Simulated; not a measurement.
The end point of a relaxation of Cr. Computed with PBE (plane waves to 420 eV, PAW, scalar-relativistic).

```cif
data_Cr2
_chemical_formula_sum 'Cr2'
_space_group_name_H-M_alt 'P 1'
_space_group_IT_number 1
_cell_length_a 2.86614
_cell_length_b 2.86614
_cell_length_c 2.86614
_cell_angle_alpha 90.000
_cell_angle_beta 90.000
_cell_angle_gamma 90.000
loop_
_space_group_symop_operation_xyz
  'x, y, z'
loop_
_atom_site_label
_atom_site_type_symbol
_atom_site_fract_x
_atom_site_fract_y
_atom_site_fract_z
_atom_site_occupancy
Cr1 Cr 0.00000 0.00000 0.00000 1
Cr2 Cr 0.50000 0.50000 0.50000 1
```

Problem. Determine the symmetry and give the standard cell with its independent sites.

Solution. Space group Im-3m (No. 229); a = 2.866 Å, b = 2.866 Å, c = 2.866 Å, α = 90.00°, β = 90.00°, γ = 90.00°

```
atom  site  symmetry       x       y       z
----  ----  --------  ------  ------  ------
Cr      2a      m-3m  0.0000  0.0000  0.0000
```

This is the bcc (W type).

Problem. Give the shortest distances between elements (the closest pairs, up to four, under 3.6 Å).

Solution. Cr–Cr 2.48 Å.

```json
{
 "volume_per_atom": "11.77 Å³",
 "band_gap": "zero (metallic)",
 "Density of states at the Fermi level": "about 0.37 states/eV/atom (0.05 eV Fermi–Dirac broadening, 16×16×16 k-mesh)",
 "magnetic_moment": "net 0.00 μB/atom, antiferromagnetic"
}
```

Spin state reached: antiferromagnetic (net 0.00 μB/atom), from parallel starting moments; other spin orders were not run from this start.

The run could not lose the symmetry of its start; a randomly shaken copy of 4 atoms returns to this structure.
